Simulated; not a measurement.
ZnS, first-principles data

ZnS:
```xyz
8
Lattice="3.8354 0.0000 0.0000 -1.9177 3.3216 0.0000 0.0000 0.0000 12.5416" Properties=species:S:1:pos:R:3 pbc="T T T"
Zn     0.0000     0.0000    12.5413
Zn     0.0000     0.0000     6.2705
Zn     0.0000     2.2144     3.1359
Zn     1.9177     1.1072     9.4067
S      0.0000     0.0000     2.3493
S      0.0000     0.0000     8.6201
S      0.0000     2.2144     5.4889
S      1.9177     1.1072    11.7596
```

Space group P6_3mc (No. 186), 4H polytype; conventional cell a = 3.835 Å, b = 3.835 Å, c = 12.542 Å, α = 90.00°, β = 90.00°, γ = 120.00°.

Method: HSE06 in a plane-wave PAW code. The cell and atoms are relaxed at this level. Other levels are named where they apply.

### Cell and energy

* **Volume per atom**: 19.97 Å³
* **Density**: 4.05 g/cm³

### Electronic structure

- Band gap = 3.32 eV (direct)
- Valence-band maximum = at Γ
- Conduction-band minimum = at Γ

### Mechanics

Bulk modulus (Birch–Murnaghan fit): 74.8 GPa
Pressure derivative B′: 4.3

### Charges

- Bader charges: Zn +0.98, S -0.98 e

The cell was relaxed with HSE06 under the symmetry of its start. The hybrid was solved on a coarse mesh, the path and, where they were found, the r²SCAN edge points; its band edges are the extreme levels among these.

Potentials: the later of the program's two PAW sets.
